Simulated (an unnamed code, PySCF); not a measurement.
Data sheet of BeCl2 (SMILES [Cl][Be][Cl])

**Molecular properties.** Dipole moment: 0.00 D (B3LYP/def2-TZVPD, PySCF) [1]. Dipole moment: 0.00 D (r2SCAN/def2-TZVPD, PySCF) [1]. Highest occupied level: -9.31 eV (B3LYP/def2-TZVPD, PySCF) [1]. Highest occupied level: -8.21 eV (PBE/def2-TZVPD, PySCF) [1]. Highest occupied level: -8.55 eV (r2SCAN/def2-TZVPD, PySCF) [1]. Mean static polarisability: 42.4 bohr³ (B3LYP/def2-TZVPD, PySCF) [1]. Mean static polarisability: 43.8 bohr³ (PBE/def2-TZVPD, PySCF) [1]. Mean static polarisability: 42.1 bohr³ (r2SCAN/def2-TZVPD, PySCF) [1]. Orbital gap: 8.42 eV (B3LYP/def2-TZVPD, PySCF) [1]. Orbital gap: 6.95 eV (PBE/def2-TZVPD, PySCF) [1]. Orbital gap: 7.89 eV (r2SCAN/def2-TZVPD, PySCF) [1]. Atomisation energy De: 937.5 kJ/mol (CCSD(T)/CBS(def2-TZVPPD,def2-QZVPPD), the unnamed code) [2].

[1] gas phase, geometry B3LYP-D3(BJ)/def2-TZVP. [2] geometry B3LYP-D3(BJ)/def2-TZVP (unnamed code). Frozen core, no spin-orbit coupling.

Levels differ between rows, so values are not all on one footing.
